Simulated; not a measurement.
NaBH4, in the lowest among the structures calculated here: P4₂/nmc, origin choice 1 (No. 137), tP12; a = b = 4.270 Å, c = 5.805 Å, α = β = γ = 90.00°; Na 2a (0.000, 0.000, 0.000); B 2b (0.000, 0.000, 0.500); H 8g (0.000, 0.236, 0.379). These are PBEsol (plane waves to 420 eV, PAW, scalar-relativistic) values and carry that method's errors. Element references, the lowest calculated here: Na (P6₃/mmc, not the ambient form), H (Pa-3, a generated molecular cell), B (R-3m); gases are represented by their molecular solids.

### Question
Estimate the formation energy of this P4₂/nmc form of NaBH4 from the elements that PBEsol returns for this input.

### Answer
-0.33 eV/atom.

Static energies, no anion corrections, no zero-point energy. Values are rounded to 0.01 eV/atom. The compounds carry no spin polarisation.
